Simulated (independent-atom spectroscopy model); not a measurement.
## X-ray reflectivity of ZnO / InP

Simulated: specular X-ray reflectivity by Parratt recursion with Névot-Croce roughness and Henke factors; no beam divergence or background; θ is the grazing angle of incidence, not 2θ. Photon energy 8047.8 eV; layers from the top.

```csv
layer,density (g/cm³),thickness (nm),roughness of its top (nm)
ZnO,5.35,4.4,0.22
InP,4.81,substrate,0.6
```

(θ (°), log₁₀ R): (0.100, -0.01), (0.150, -0.02), (0.200, -0.03), (0.250, -0.05), (0.300, -0.24), (0.350, -0.81), (0.400, -1.16), (0.450, -1.44), (0.500, -1.67), (0.550, -1.89), (0.600, -2.09), (0.650, -2.28), (0.700, -2.46), (0.750, -2.63), (0.800, -2.79), (0.850, -2.94), (0.900, -3.07), (0.950, -3.18), (1.000, -3.28), (1.050, -3.36), (1.100, -3.43), (1.150, -3.49), (1.200, -3.55), (1.250, -3.60), (1.300, -3.66), (1.350, -3.72), (1.400, -3.78), (1.450, -3.85), (1.500, -3.92), (1.550, -3.99), (1.600, -4.07), (1.650, -4.14), (1.700, -4.22), (1.750, -4.29), (1.800, -4.36), (1.850, -4.42), (1.900, -4.48), (1.950, -4.54), (2.000, -4.59), (2.050, -4.63)

The reflectivity stays below one half from 0.35° on. Away from its ends the grid shows no minima deeper than 0.02 in log₁₀ R, and log₁₀ R is -4.6 at 2.05°.
